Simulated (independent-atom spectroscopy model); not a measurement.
Simulated survey. Each area is atoms × Dirac-Hartree-Slater cross section × dipole angular factor (unpolarised light) × TPP-2M mean free path, with flat transmission and tabulated elemental binding energies, so there are no chemical shifts. The TPP-2M gap parameter is set to 0, which shortens the paths if the solid is an insulator. At this photon energy non-dipole terms are ignored and TPP-2M is extrapolated. Listed are full shells bound by more than 14 eV, with kinetic energy above 150 eV and area above 1 % of the strongest (a doublet is listed only if both partners pass the cuts on binding and kinetic energy, and then whole if its stronger partner passes 1 %); Auger lines and the 2s levels of N, O and F are left out, and shallow levels are bands in real solids. Conditions: photon energy 9251.7 eV, 54.7° between source and analyser; density 3.839 g/cm³.

**Question.** Which composition gives this spectrum?

| binding energy (eV) | relative intensity |
| --- | --- |
| 22.3 | 1.8 |
| 37.4 | 1.0 |
| 88.6 | 1.2 |
| 115.1 | 4.3 |
| 217.6 | 7.8 |
| 236.3 | 4.6 |
| 304.5 | 5.6 |
| 928.8 | 12.1 |
| 948.3 | 8.9 |
| 1242.0 | 33.4 |
| 1303.0 | 17.0 |
| 1337.0 | 19.5 |
| 1511.0 | 21.1 |
| 5964.0 | 100.0 |
| 6440.0 | 52.5 |
| 6835.0 | 35.2 |

In this model the signal per atom, relative to the largest, is 1.00 for the peak at 5964.0, 0.0851 for the peak at 1303.0.

A. PrMg
B. PrMg₂
C. Pr₃Mg
D. Pr₅Mg

**Answer.** B. Assignments: 22.3 Pr 5p, 37.4 Pr 5s, 88.6 Mg 2s, 115.1 Pr 4d, 217.6 Pr 4p3/2, 236.3 Pr 4p1/2, 304.5 Pr 4s, 928.8 Pr 3d5/2, 948.3 Pr 3d3/2, 1242.0 Pr 3p3/2, 1303.0 Mg 1s, 1337.0 Pr 3p1/2, 1511.0 Pr 3s, 5964.0 Pr 2p3/2, 6440.0 Pr 2p1/2, 6835.0 Pr 2s. Intensity over signal per atom gives Pr 100.0/1.00 ≈ 100, Mg 17.0/0.0851 ≈ 200, in the ratio 1 : 2.
